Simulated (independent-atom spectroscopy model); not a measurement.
Simulated: angle-resolved photoelectron peak ratio of a uniform film on a substrate, with effective attenuation lengths from TPP-2M inelastic mean free paths (nominal band gaps) corrected for elastic scattering by the single-scattering albedo, Dirac-Hartree-Slater cross sections, magic-angle geometry in the dipole approximation. Angles are from the surface normal. Film MoSe₂ (6.3 g/cm³) on SiC (3.21 g/cm³), photon energy 1486.7 eV, peaks Mo 3p3/2 (film) and C 1s (substrate).

Attenuation lengths: 1.71 nm for the film peak in the film, 1.85 nm for the substrate peak in the film and 2.32 nm in the substrate.

Question: The model is R = R∞·[1 − exp(−d/(L_f cos θ))]/exp(−d/(L_s cos θ)), with L_f and L_s the lengths of the film and substrate peaks in the film, and R∞ = 1.382 the ratio of the two bulk signals. How thick is the film?

| emission angle (°) | film/substrate ratio |
| --- | --- |
| 0 | 1.33 |
| 10 | 1.36 |
| 20 | 1.45 |
| 30 | 1.62 |
| 40 | 1.93 |
| 45 | 2.17 |
| 50 | 2.51 |
| 55 | 3.02 |

Answer: d = 1.2 nm. At normal emission 1 − exp(−d/L_f) = 0.505 and exp(−d/L_s) = 0.523, which gives R ≈ 1.33.
